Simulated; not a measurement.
K$_{2}$GaAgF$_{6}$ in space group Fm-3m (No. 225; K on 8c, Ga on 4a, Ag on 4b, F on 24e) at seven volumes, plane-wave PAW r²SCAN, atoms relaxed at each in a fixed cubic cell. One row is withheld.

```
V (Å³/atom)  P (GPa)  gap on the k-mesh (eV)
-----------  -------  ----------------------
14.009          7.12                    2.74
14.471          4.27                    2.77
14.933             ?                       ?
15.395          0.00                    2.84
15.857         -1.58                    2.88
16.319         -2.86                    2.92
16.781         -3.91                    2.97
```

Fit the shown pressures and predict the withheld one.

Third-order Birch–Murnaghan: P = (3/2)B₀(x^(7/2) − x^(5/2))[1 + (3/4)(B′ − 4)(x − 1)] with x = (V₀/V)^(2/3). Least squares on the six rows gives V₀ = 15.395 Å³/atom, B₀ = 57.88 GPa, B′ = 5.64. At V = 14.933, x = 1.0205 and P = 1.92 GPa. The run itself gave 1.93 GPa.

Do the same for the gap.

A parabola in y = ln(V/V₀) gives E_g = 2.84 + (1.3)y + (2)y² eV; at y = -0.0305 that is 2.80 eV. The run gave 2.80 eV.

The first step of the workflow began from a Materials Project structure, measured or hypothetical; the Crystallography Open Database copy checked does not list it. Its standing as an ambient phase is unchecked. Symmetry was held in the r²SCAN relaxation; its stability against distortions is not shown here. No spin polarisation was allowed. Scalar-relativistic: spin–orbit coupling is off unless named, which matters more the heavier the elements.

Potentials: the later of the program's two PAW sets.
